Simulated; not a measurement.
Ce2O2S-type Gd₂SeO₂

The computed numbers are results of PBE, scalar-relativistic (collinear spin) in a plane-wave PAW code at 420 eV, Γ-centred 8×4×4 mesh, 0.05 eV Gaussian smearing. The datasets are the program's generated set soft_2.

```xyz
10
Lattice="3.9055 0.0000 0.0000 -3.9055 6.7598 -0.0002 0.0000 -0.0002 6.9107" Properties=species:S:1:pos:R:3 pbc="T T T"
Gd    0.0000    2.2543    2.0036
Gd    1.9527    1.1254    4.9070
O     0.0000    2.2525    4.3222
O     1.9527    1.1273    2.5883
Se   -3.9055    6.7597    6.9105
Gd   -1.9527    5.6343    2.0035
Gd    0.0000    4.5053    4.9069
O    -1.9527    5.6324    4.3222
O     0.0000    4.5072    2.5883
Se   -1.9527    3.3798    6.9106
```

The start was a prototype's sites filled with these elements; the Crystallography Open Database holds the compound in this structure.

Magnetic state: antiferromagnetic, site spin moments Gd 6.79, -6.79 μB.

The run above is the reference. The same cell was run again with other input settings; several of them aren't fit for production, so the rows show the settings' effect and aren't properties of the material.

```tsv
keys changed	outcome	ΔE (meV/atom)	P (GPa)	gap on the mesh (eV)	cell moment (μB)	largest force component (eV/Å)	SCF iterations	rough core-seconds	new warnings
none (reference)	converged	0.0	0.0	1.68	0.00	0.002	–	–	–
scf.convergence.dr2_threshold: 1e-08; hamiltonian.dispersion: "d3bj"	converged	–	-3.0	1.68	0.00	0.005	14	140	stress scf threshold loose
total_charge: -1; basis.xc_grid: 3	converged	–	-2.4	metal	0.00	0.270	18	300	other magnetic order
basis.xc_grid: 1	converged	0.0	0.0	1.68	0.00	0.002	13	140	–
scf.mixing.preconditioner: "kerker"	converged	0.0	0.0	1.68	0.00	0.002	14	180	–
```

ΔE is the energy with the smearing extrapolated to zero. It is left out where the change alters the Hamiltonian or the spin treatment. The varied runs start from atomic densities (corrected by the program's trained start where that serves), with the default search for lower states unless a row changes it, while the reference went on from a saved state, so a magnet may end in another state whatever the setting.

Question: What happens with these changes: total_charge: 1; scf.eigensolver.kind: "davidson"; scf.occupations.width: 0.05 → null; scf.occupations.method: "gaussian" → "tetrahedron"?

Answer: outcome converged, P (GPa) 3.6, gap on the mesh (eV) metal, cell moment (μB) 0.00, largest force component (eV/Å) 0.902, SCF iterations 18, rough core-seconds 300, new warnings band table not solved further; tetrahedron derivatives may miss energy slope.

Question: What happens with these changes: hamiltonian.dispersion: "d3bj"?

Answer: outcome converged, P (GPa) -3.0, gap on the mesh (eV) 1.68, cell moment (μB) 0.00, largest force component (eV/Å) 0.005, SCF iterations 13, rough core-seconds 140.

The pair part of a dispersion correction pulls inward (a three-body part mostly pushes out), and in metals and ionic crystals with large ions it often overbinds.

3 further runs (cut off, refused for memory, with changed atoms or starts, or in doubt) are left out.

Of the reference: Semilocal functionals without a U place occupied f levels too high and empty ones too low, so gaps that touch them come out too small. Scalar-relativistic only: spin–orbit splittings of the heavy atoms' levels are missing. The run wasn't fully tested for a lower electronic state. Site moments are of spin, integrated over atomic spheres.

Hardware for the timed runs behind this: 4 threads of Arm Neoverse V1. The hosts were shared with other jobs. The program was a development build.
